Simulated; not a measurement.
RbBr (rock salt, space group No. 225) under volume change, DFT-LDA with PAW potentials, scaled uniformly.

| V (Å³/atom) | E − E(relaxed) (meV/atom) | P (GPa) | gap on the k-mesh (eV) |
|---|---|---|---|
| 33.718 | [?] | [?] | [?] |
| 34.830 | 8.7 | 1.34 | 4.33 |
| 35.941 | [?] | [?] | [?] |
| 37.053 | 0.0 | 0.00 | 4.16 |
| 38.165 | 1.8 | -0.50 | 4.08 |
| 39.276 | 6.8 | -0.92 | 4.01 |
| 40.388 | 14.4 | -1.27 | 3.94 |

### Question
Complete the blanks.

### Answer

- 35.941, E − E(relaxed) (meV/atom): 2.0
- 35.941, P (GPa): 0.61
- 35.941, gap on the k-mesh (eV): 4.24
- 33.718, E − E(relaxed) (meV/atom): 20.9
- 33.718, P (GPa): 2.21
- 33.718, gap on the k-mesh (eV): 4.43

### Question
What does a third-order Birch–Murnaghan fit give for V₀, B₀ and B′?

### Answer
V₀ = 37.05 Å³/atom, B₀ = 18.4 GPa, B′ = 5.2.

### Question
How does the gap respond to pressure near equilibrium?

### Answer
dE_g/d ln V ≈ -2.7 eV, so dE_g/dP = −(dE_g/d ln V)/B₀ ≈ 150 meV/GPa (for the gap sampled on this mesh).

Space group Fm-3m (rock salt). The LDA relaxation kept the symmetry of its start; phonons on a q-mesh show no instability. Spin–orbit coupling is left out wherever it is not named.

Potentials: the later of the program's two PAW sets.
